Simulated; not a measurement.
Relaxed-ion elastic tensor of CeO2 (fluorite, Fm-3m) in GPa (Voigt order), plane-wave PAW r²SCAN; density 7.11 g/cm³, 13.40 Å³ per atom.

```tsv
	1	2	3	4	5	6
1	364	106	106	0.0	0.0	0.0
2	106	364	106	0.0	0.0	0.0
3	106	106	364	0.0	0.0	0.0
4	0.0	0.0	0.0	55.2	0.0	0.0
5	0.0	0.0	0.0	0.0	55.2	0.0
6	0.0	0.0	0.0	0.0	0.0	55.2
```

Problem. Is the crystal mechanically stable?

Solution. Yes: the smallest eigenvalue of C is 55.2 GPa.

Problem. Work out the Voigt, Reuss and Hill averages.

Solution. K_V = 192, K_R = 192, K_H = 192; G_V = 84.8, G_R = 71.6, G_H = 78.2 GPa.

Problem. Give Young's modulus, Poisson's ratio, Pugh's ratio and the universal anisotropy index.

Solution. E = 9KG/(3K + G) = 207 GPa; ν = 0.32; K/G = 2.45 (ductile by the Pugh limit of 1.75); A_U = 5G_V/G_R + K_V/K_R − 6 = 0.92.

Problem. Estimate the sound speeds and the Debye temperature.

Solution. v_l = √((K + 4G/3)/ρ) = 6450 m/s, v_t = √(G/ρ) = 3320 m/s, mean 3710 m/s; Θ = (h/k)(3n/4πV)^(1/3) v_m = 466 K.

Problem. Give the Zener ratio and Young's modulus along [100], [110] and [111].

Solution. A = 2C44/(C11 − C12) = 0.43; 1/E = S11 − 2(S11 − S12 − S44/2)Γ with Γ = 0, 1/4, 1/3 gives 316, 174, 151 GPa.

The cell was relaxed with r²SCAN under the symmetry of its start; phonons on a q-mesh show no instability. The workflow began spin-polarised and lost its moments. The volume moved by -22 % from the start of the relaxation. The 4f shell is in the valence. No Hubbard U is applied. Scalar-relativistic: spin–orbit coupling is off unless named, which matters more the heavier the elements.

Potentials: the later of the program's two PAW sets.
